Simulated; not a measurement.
WS (P-6m2) was relaxed and computed twice (plane waves, PAW), once with PBEsol and once with r²SCAN.

|  | run 1 | run 2 |
|---|---|---|
| cell | a = 3.079 Å, b = 3.079 Å, c = 3.425 Å, α = 90.00°, β = 90.00°, γ = 120.00° | a = b = 3.1538 Å, c = 3.3417 Å, α = β = 90.00°, γ = 120.00° |
| ΔH_f (eV/atom) | 0.00 | 0.16 |
| B₀ by P(V) fit (GPa) | 236 | 228 |

Question: Which run used which functional?

Answer: Run 1 is PBEsol, run 2 is r²SCAN.

Typed or built starts, not in the databases checked: WS, P-6m2 (W on 1a, S on 1d). Began spin-polarised and lost the moments: WS, P-6m2 (W on 1a, S on 1d) with PBEsol; WS, P-6m2 (W on 1a, S on 1d) with r²SCAN. All cells were relaxed under the symmetry of their starts (and spin orders); stability against distortions was not tested throughout. Scalar-relativistic: spin–orbit coupling is off unless named, which matters more the heavier the elements.

Potentials: the earlier of the program's two PAW sets. The files were generated under PBE; for other functionals the program regenerates the frozen cores, and for LDA and PBEsol the local potential too.

The program is a plane-wave DFT code.

Formation energies count from the lowest solids of the elements computed at the same level, not from gases.
